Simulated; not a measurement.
Molecular dynamics on a 1×1×1 supercell (4 atoms) of ScCuO2 (R-3m), relaxed with r2SCAN. Forces come from PBEsol: a Langevin thermostat at fixed volume, 1300 K, steps of 1.5 fs. Computed, non-magnetic; the trajectory is short and the cell small, so nothing here is a converged average.

```yaml
crystal:
  lattice:
    - [1.6079303947, 0.9283390462, 5.6768667407]
    - [-1.6079303947, 0.9283390462, 5.6768667407]
    - [0.0, -1.8566780925, 5.6768667407]
  atoms:
    - { symbol: Sc, position: [0.5, 0.5, 0.5] }
    - { symbol: Cu, position: [0.0, 0.0, 0.0] }
    - { symbol: O, position: [0.1069598317, 0.1069598317, 0.1069598317] }
    - { symbol: O, position: [0.8930401683, 0.8930401683, 0.8930401683] }
kpoints:
  mp_grid: { grid: [6, 6, 6] }
hamiltonian:
  xc: pbesol
scf:
  occupations: { method: fermi_dirac, width: 0.112 }
md:
  ensemble: nvt_langevin
  temperature: 1300
  timestep: 1.5
  n_steps: 40
  initial_velocities: maxwell_boltzmann
  seed: 1931
```

Command: `dft run input.yaml --threads 4 --pin off --max-ram 3686MiB --backend cpu --events-out ev --progress --plain --runs-dir out`.

**Question.** It ran on 4 threads of Arm Neoverse N1, on a shared host, load about 0.9 per core. About how long did it take, and how much host memory at the peak?

**Answer.** About 3.3 min, with a peak of 0.6 GiB.

```
step  t (fs)  T (K)  free energy F from step 0 (meV/atom)  kinetic energy (meV/atom)  largest force (eV/Å)
   0       0    975                                   0.0                      126.0                  0.01
   1     1.5    989                                   3.3                      127.9                  0.75
   2       3    885                                  13.8                      114.4                  1.60
   3     4.5    806                                  30.9                      104.2                  2.51
   4       6    669                                  51.6                       86.5                  3.37
   5     7.5    575                                  72.9                       74.4                  4.12
   6       9    471                                  91.6                       60.9                  4.68
   7    10.5    565                                 103.1                       73.0                  4.94
   8      12    571                                 105.9                       73.8                  4.90
   9    13.5    712                                 101.1                       92.0                  4.58
  10      15    786                                  91.7                      101.6                  4.06
  11    16.5    897                                  80.1                      116.0                  3.43
  12      18   1054                                  67.7                      136.2                  2.70
  13    19.5    950                                  58.4                      122.7                  2.00
  14      21   1050                                  53.3                      135.7                  1.43
  15    22.5    967                                  52.4                      124.9                  1.18
  16      24    850                                  55.5                      109.9                  1.31
  17    25.5    821                                  61.5                      106.1                  1.67
  18      27    733                                  69.5                       94.8                  2.04
  19    28.5    606                                  78.8                       78.3                  2.38
  20      30    385                                  87.4                       49.8                  2.65
  21    31.5    370                                  93.0                       47.8                  2.80
  22      33    329                                  94.9                       42.6                  2.85
  23    34.5    383                                  93.9                       49.5                  2.85
  24      36    480                                  90.0                       62.0                  2.79
  25    37.5    571                                  83.5                       73.8                  2.67
  26      39    676                                  75.9                       87.4                  2.53
  27    40.5    867                                  65.1                      112.1                  2.32
  28      42   1161                                  52.3                      150.1                  2.03
  29    43.5   1181                                  40.8                      152.7                  1.73
  30      45   1430                                  31.0                      184.8                  1.39
  31    46.5   1335                                  24.6                      172.5                  1.03
  32      48   1399                                  22.0                      180.8                  0.87
  33    49.5   1276                                  23.6                      165.0                  0.69
  34      51   1320                                  29.3                      170.6                  0.69
  35    52.5   1202                                  39.5                      155.3                  1.20
  36      54   1201                                  54.8                      155.2                  1.81
  37    55.5   1187                                  75.2                      153.4                  2.48
  38      57   1087                                  99.2                      140.5                  3.14
  39    58.5    704                                 121.1                       91.0                  3.60
  40      60    658                                 137.6                       85.1                  3.80
```

The temperature starts at 975 K, is lowest at step 22 (329 K, 33 fs) and ends at 658 K. The atoms start on their lattice sites with kinetic energy alone, so much of it first passes into potential energy. The first value is 3/4 of the setting, since velocities are drawn without the motion of the centre of mass and T is counted over all atoms. By the last step the atoms have moved 0.18 Å in the root mean square, the drift of the whole cell taken out, 0.21 Å at most.

Positions (Å) and forces (eV/Å) at step 40:
```
Sc   0.045  -0.079   8.701    -0.065  -0.185  -0.804
Cu  -0.053   0.188   0.179     0.070  -0.599  -3.156
O    0.173   0.097   1.842    -0.133  -0.684   3.738
O    0.018  -0.179  15.366     0.128   1.467   0.222
```
